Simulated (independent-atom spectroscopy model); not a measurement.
## Ion backscattering of Si₃Bi₂O₉

Material: Si₃Bi₂O₉, density 5.618 g/cm³ (from a DFT-relaxed cell). Calculated for a thin film: kinematic factor at the mean atomic weight, Rutherford cross section in the laboratory frame with L'Ecuyer screening, area = atoms × cross section. Energy loss, isotope splitting and nuclear resonances are left out, resolution is ideal, and atoms about as light as the ion give no peak.

Conditions: 2 MeV ⁷Li ions, scattering angle 165°.

| energy (keV) | assignment | relative intensity | kinematic factor | cross section (b/sr) |
| --- | --- | --- | --- | --- |
| 314 | O | 2.8 | 0.1570 | 0.127 |
| 733 | Si | 3.9 | 0.3665 | 0.521 |
| 1753 | Bi | 100.0 | 0.8763 | 20.2 |
